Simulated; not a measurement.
# How far is this Sc3Cu from the hull?

The calculation used an electronic-structure code, DFT PBE, scalar-relativistic, plane waves, PAW. All cells share a 420 eV cutoff and Γ-centred k meshes spaced at most about 0.3 Å⁻¹ (about 0.25 or finer for metals, 2π included). No spin polarisation.

The zero of energy is the elements' standard structures at the same level; no fitted shifts are applied.

Temperature and zero-point effects are left out.

The competitors are the elements and 2 reference phases of this chemical system (from databases or known types: ScCu, ScCu2), relaxed at the same level; other known phases may be missing.

The candidate was reached from: random cell.

```
Sc Cu
1.0
     3.33143    0.00000    0.00000
    -1.66572    2.88511    0.00000
     0.00000    0.00000    9.12465
Sc Cu
3 1
Direct
  0.66667 0.33333 0.21337
  0.66667 0.33333 0.78663
  0.33333 0.66667 0.50000
  0.00000 0.00000 0.00000
```

The lowest competing mixture at this composition:

```tsv
phase	space group	source	share of atoms	ΔE_f (eV/atom)
Sc	-	element	0.5000	0.000
ScCu	Pm-3m (No. 221)	COD	0.5000	-0.284
```

Question: What are the hull's energy here, the candidate's formation energy and its margin?

Answer: The hull lies at -0.142 eV/atom, the weighted sum of the last column. The candidate has 0.013 eV/atom, which is 155 meV/atom above it. The candidate matches no cell in the subsets of the Crystallography Open Database and the Materials Project at hand. It is metastable at best. Whether it is a true minimum wasn't tested by phonons.
